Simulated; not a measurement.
# InSbO₂ and its competing phases

The calculation used an electronic-structure code, DFT PBE, scalar-relativistic, plane waves, PAW. All cells share a 420 eV cutoff and Γ-centred k meshes spaced at most about 0.3 Å⁻¹ (2π included). No spin polarisation.

The zero of energy is the elements' standard structures at the same level (O₂ as a molecule); no fitted shifts are applied.

All energies are static (0 K, no zero-point motion). No dispersion correction is applied, so the spacing and binding between layers, chains or molecules are poorly described (Sb2O3 Pccn). Spin–orbit coupling, which can matter for Sb, is left out.

The competitors are the elements and 14 reference phases of this chemical system (from databases or known types, among them In2O3, In2Sb, In3Sb, In3Sb5O12, In5Sb3, InO2, InSb, InSb3), relaxed at the same level; other known phases may be missing.

The candidate was reached from: a relaxed cell, shaken at random and relaxed again.

```cif
data_structure
_symmetry_space_group_name_H-M 'P1'
_symmetry_Int_Tables_number 1
_cell_length_a 5.3112
_cell_length_b 5.9669
_cell_length_c 6.3478
_cell_angle_alpha 98.042
_cell_angle_beta 112.776
_cell_angle_gamma 99.589
_cell_volume 178.21
loop_
_atom_site_label
_atom_site_type_symbol
_atom_site_symmetry_multiplicity
_atom_site_Wyckoff_symbol
_atom_site_fract_x
_atom_site_fract_y
_atom_site_fract_z
_atom_site_occupancy
In1 In 1 a 0.94362 0.05627 0.60497 1
In2 In 1 a 0.60761 0.38502 0.43340 1
Sb1 Sb 1 a 0.49120 0.73163 0.85070 1
Sb2 Sb 1 a 0.86229 0.29081 0.11479 1
O1 O 1 a 0.35295 0.00129 0.75313 1
O2 O 1 a 0.80098 0.95307 0.14798 1
O3 O 1 a 0.20361 0.36088 0.42034 1
O4 O 1 a 0.73774 0.72103 0.67470 1
```

Task: Is it stable, and against what?

Result: Not stable. Its formation energy is -0.990 eV/atom. The lowest competing mixture at this composition is this:

```tsv
phase	space group	source	share of atoms	ΔE_f (eV/atom)
Sb	-	element	0.1667	-0.0015
In2O3	Ia-3 (No. 206)	Materials Project	0.6250	-1.556
Sb2O3	Pccn (No. 56)	Materials Project	0.2083	-1.283
```

The lowest database cell of Sb (-0.0015) lies slightly below the reference, hence the non-zero entry.

The mixture lies at -1.240 eV/atom, and the candidate lies 0.25 eV/atom above it. The candidate matches no cell in the subsets of the Crystallography Open Database and the Materials Project at hand. The margin is far too high for a likely synthesis.
